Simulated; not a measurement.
In plane-wave PAW r²SCAN, TiO in the rock salt structure (Fm-3m) relaxes to a = 4.257 Å. Ti has 6 nearest neighbours from 2.13 Å (octahedral); O has 6 nearest neighbours from 2.13 Å (octahedral). Its formation energy from the elements is -2.47 eV/atom, with no fitted shifts.

Electronic character: metallic (no gap).

An equation-of-state fit gives a bulk modulus of 242 GPa. The relaxed-ion elastic constants in GPa are C11 = 549, C12 = 87.5, C44 = 18.1. The highest mode at Γ lies at 13.07 THz. Bader charges are Ti +1.57, O -1.57 e.

The workflow started from an entry of the Crystallography Open Database (COD), which files this formula under 2 space groups. The cell is ideal and fully occupied, whereas real rock salt TiO has many vacancies on both the Ti and O sites, so these values are not those of a real sample. Whether it is the stable phase at ambient conditions was not checked. Symmetry was held in the r²SCAN relaxation; of distortions, only those at the zone centre were tested. The run is not spin-polarised. Without spin polarisation and U, an open-shell compound can come out a false metal. As this level gives no gap, shear constants depend on the k-mesh and smearing (Fermi–Dirac, 0.1 eV here). As this level gives no gap, phonon frequencies hold no LO–TO term and depend on the k-mesh and smearing (Fermi–Dirac, 0.1 eV here). The references are the lowest solids computed at this level, not always the standard phases (solids in place of the gases).

Potentials: the later of the program's two PAW sets.
